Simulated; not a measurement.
A starting guess for HgSe:

```xyz
4
Lattice="4.2426 0.0000 0.0000 -2.1213 3.6742 0.0000 0.0000 0.0000 5.9131" Properties=species:S:1:pos:R:3 pbc="T T T"
Hg     0.0000     0.0000     0.0000
Hg     0.0000     0.0000     2.9566
Se     0.0000     2.4494     1.4783
Se     2.1213     1.2247     4.4348
```

### Question
What pressure does DFT-PBE with PAW potentials find here?

### Answer
6.7 GPa.

### Question
Cell and atoms are relaxed under the start's symmetry. What changes?

### Answer
The volume grows by 8.0 % and the energy changes by -113 meV/atom; space group P6_3/mmc. Structure at the end of this first relaxation, on a coarse k-mesh:
```xyz
4
Lattice="4.0664 0.0000 0.0000 -2.0332 3.5216 0.0000 0.0000 0.0000 6.9481" Properties=species:S:1:pos:R:3 pbc="T T T"
Hg     0.0000     0.0000     0.0000
Hg     0.0000     0.0000     3.4741
Se     0.0000     2.3478     1.7370
Se     2.0332     1.1739     5.2111
```

A made-up cell: these elements were put on the sites of a structure type; neither database checked (COD, Materials Project) lists it. COD files the formula under space group No. 216, so this cell is another polymorph or a model. Its standing as an ambient phase is unchecked. Symmetry was held in the PBE relaxation; its stability against distortions is not shown here. Spin–orbit coupling is left out wherever it is not named.

Potentials: the later of the program's two PAW sets.
